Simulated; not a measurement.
An input:

Input:
```yaml
crystal:
  lattice:
    - [0.0, 2.0092191663, 2.0092191663]
    - [2.0092191663, 0.0, 2.0092191663]
    - [2.0092191663, 2.0092191663, 0.0]
  atoms:
    - { symbol: W, position: [0.0, 0.0, 0.0] }
kpoints:
  mp_grid: { grid: [17, 17, 17] }
  band_path:
    path:
      - [[0.0, 0.0, 0.0], [0.5, 0.0, 0.5], [0.625, 0.25, 0.625]]  # Γ-X-U
      - [[0.375, 0.375, 0.75], [0.0, 0.0, 0.0], [0.5, 0.5, 0.5], [0.5, 0.25, 0.75], [0.5, 0.0, 0.5]]  # K-Γ-L-W-X
    npoints: 18
hamiltonian:
  xc: r2scan
  pseudopotentials: { kind: paw }
scf:
  n_extra_bands: 8
  convergence: { dr2_threshold: 0.0000000001 }
  occupations: { method: gaussian, width: 0.1 }
checkpoint: { write: metal.run }
output:
  forces: true
  stress: true
  eigenvalues: true
  cutoff_correction: 700 eV
  dos:
    e_range: [-15.0, 12.0]
    de: 0.05
    nscf_kmesh: { grid: [27, 27, 27] }
    projected: { site_lists: { cell: [W] } }
```

Problem. How many symmetry operations and irreducible k-points will the run report?

Solution. 48 operations, 165 of 4913 k-points.

Problem. With a cutoff of 500 eV, how many plane waves at Γ?

Solution. 411.

It took around 17 core-seconds (rough) on shared server cores.

Space group Fm-3m (fcc (Cu type)). A made-up cell: these elements were put on the sites of a structure type; the Crystallography Open Database files this formula in space group No. 225, but the cells were not matched. It is not the phase usual at ambient conditions (space group No. 229). The cell was relaxed with r²SCAN under the symmetry of its start. At this level the phase is mechanically unstable. No spin polarisation was allowed. Spin–orbit coupling is left out wherever it is not named.

Potentials: the later of the program's two PAW sets.

The program is a plane-wave DFT code.
